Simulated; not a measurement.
# Computed properties of MgTiNO

MgTiNO:
```xyz
16
Lattice="2.9935 0.0000 0.0000 0.0000 2.9935 0.0000 0.0000 0.0000 17.2151" Properties=species:S:1:pos:R:3 pbc="T T T"
Ti     1.4967     0.0000    14.0968
N      0.0000     1.4967    13.9899
Ti     0.0000     1.4967    16.1529
N      1.4967     0.0000    16.1513
Ti     1.4967     0.0000     1.0622
N      0.0000     1.4967     1.0637
Ti     0.0000     1.4967     3.1182
N      1.4967     0.0000     3.2252
Mg     1.4967     0.0000     5.3994
O      0.0000     1.4967     5.4057
Mg     0.0000     1.4967     7.5403
O      1.4967     0.0000     7.5397
Mg     1.4967     0.0000     9.6748
O      0.0000     1.4967     9.6754
Mg     0.0000     1.4967    11.8156
O      1.4967     0.0000    11.8094
```

Space group P4/nmm (No. 129); conventional cell a = b = 2.9935 Å, c = 17.2151 Å, α = β = γ = 90.00°.

Method: PBE in a plane-wave PAW code. Structure relaxed to zero pressure with the same functional. Other levels are named where they apply.

Cell and energy:

```json
{
  "volume_per_atom": "9.64 Å³",
  "density": "4.40 g/cm³",
  "Formation energy from the elements (no fitted shifts)": "-2.15 eV/atom"
}
```

Electronic structure:

```json
{
  "electronic_character": "metallic (no gap)",
  "Density of states at the Fermi level": "0.25 states/eV per atom (mean over ±0.08 eV)"
}
```

Magnetism:

```json
{
  "magnetic_order": "non-magnetic (starting moments vanished)"
}
```

Mechanics:

```json
{
  "Bulk modulus (Birch–Murnaghan fit)": "195 GPa",
  "Pressure derivative B′": "4.8"
}
```

The start of the workflow was typed in or built on a structure type; neither database checked (COD, Materials Project) lists it. Whether it is the stable phase at ambient conditions was not checked. Symmetry was held in the PBE relaxation; whether a distortion lowers the energy is not shown. The workflow began spin-polarised and lost its moments. The compound may be a true metal, but semilocal functionals without U, or a wrong spin order, can also close a gap. The references are the lowest solids computed at this level, not always the standard phases (solids in place of the gases).

Potentials: the earlier of the program's two PAW sets.
